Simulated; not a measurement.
GaNi3:
```yaml
crystal:
  lattice:
    - [3.53905, 0.00000, 0.00000]
    - [0.00000, 3.53905, 0.00000]
    - [0.00000, 0.00000, 3.53905]
  atoms:
    - { symbol: Ga, position: [0.00000, 0.00000, 0.00000] }
    - { symbol: Ni, position: [0.50000, 0.00000, 0.50000] }
    - { symbol: Ni, position: [0.00000, 0.50000, 0.50000] }
    - { symbol: Ni, position: [0.50000, 0.50000, 0.00000] }
```

Relaxed with DFT-r²SCAN with PAW potentials. Indices refer to the conventional cell of Pm-3m, a = 3.5391 Å, b = 3.5391 Å, c = 3.5391 Å, α = 90.00°, β = 90.00°, γ = 90.00°.

Question: Simulate the powder diffraction pattern (neutron, λ = 1.5401 Å; lines above 1 %) up to 2θ = 90°.

Answer: Simulated powder pattern, neutron, λ = 1.5401 Å (kinematic, ideal powder, no thermal factors, coherent nuclear scattering alone; the 30 strongest lines at most, above 1 %, up to 2θ = 90°):

```
2θ (°)  d (Å)  I/Imax (%)    hkl
------  -----  ----------  -----
25.13   3.539         1.3  (100)
35.84   2.502         1.4  (110)
44.28   2.043         100  (111)
51.59   1.770          58  (200)
58.23   1.583         1.2  (210)
64.41   1.445         1.0  (211)
75.97   1.251          66  (220)
```

The workflow started from a Materials Project entry (that database holds measured and hypothetical structures alike); the Crystallography Open Database copy checked does not list it. With Ga and Ni taken as one species the cell has the higher symmetry Fm-3m, so it may be an ordered model of a mixed-site phase. Whether it is the stable phase at ambient conditions was not checked. Symmetry was held in the r²SCAN relaxation; whether a distortion lowers the energy is not shown. The run started spin-polarised and ended ferromagnetic, the only order run, not a proven ground state. Other orbital occupations within this spin state were not tried.

Potentials: the later of the program's two PAW sets.
